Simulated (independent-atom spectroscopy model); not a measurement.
Simulated: angle-resolved photoelectron peak ratio of a uniform film on a substrate, with effective attenuation lengths from TPP-2M inelastic mean free paths (nominal band gaps) corrected for elastic scattering by the single-scattering albedo, Dirac-Hartree-Slater cross sections, magic-angle geometry in the dipole approximation. Angles are from the surface normal. Film SrTiO₃ (4.73 g/cm³) on Si (2.33 g/cm³), photon energy 9251.7 eV, peaks Ti 1s (film) and Si 1s (substrate).

Attenuation lengths: 6.02 nm for the film peak in the film, 9.74 nm for the substrate peak in the film and 12.1 nm in the substrate.

Q: The model is R = R∞·[1 − exp(−d/(L_f cos θ))]/exp(−d/(L_s cos θ)), with L_f and L_s the lengths of the film and substrate peaks in the film, and R∞ = 0.8336 the ratio of the two bulk signals. How thick is the film?

```
emission angle (°)  film/substrate ratio
                 0                  4.50
                10                  4.63
                20                  5.08
                30                  6.02
                40                  7.94
                45                  9.67
                50                  12.5
                55                  17.4
```

A: d = 17 nm. At normal emission 1 − exp(−d/L_f) = 0.941 and exp(−d/L_s) = 0.174, which gives R ≈ 4.50.
